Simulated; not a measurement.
GaAgSe2 (chalcopyrite, I-42d) under volume change, DFT-HSE06 with PAW potentials, shape and atoms relaxed at each volume.

```csv
V (Å³/atom),E − E(relaxed) (meV/atom),P (GPa),gap on the k-mesh (eV)
22.871,41.5,6.43,1.66
23.625,17.3,3.92,1.56
24.379,4.1,1.78,1.47
25.133,0.0,-0.01,1.39
25.887,3.7,-1.50,1.32
26.641,…,…,…
27.395,…,…,…
```

Task: Fill in the missing entries.

Result: 
- 26.641, E − E(relaxed) (meV/atom): 13.8
- 26.641, P (GPa): -2.77
- 26.641, gap on the k-mesh (eV): 1.25
- 27.395, E − E(relaxed) (meV/atom): 29.4
- 27.395, P (GPa): -3.82
- 27.395, gap on the k-mesh (eV): 1.19

Task: What does a third-order Birch–Murnaghan fit give for V₀, B₀ and B′?

Result: V₀ = 25.13 Å³/atom, B₀ = 54.5 GPa, B′ = 4.8.

Task: How does the gap respond to pressure near equilibrium?

Result: dE_g/d ln V ≈ -2.5 eV, so dE_g/dP = −(dE_g/d ln V)/B₀ ≈ 47 meV/GPa (for the gap sampled on this mesh).

Symmetry was held in the HSE06 relaxation. The run is not spin-polarised. Scalar-relativistic: spin–orbit coupling is off unless named, which matters more the heavier the elements.

Potentials: the later of the program's two PAW sets.
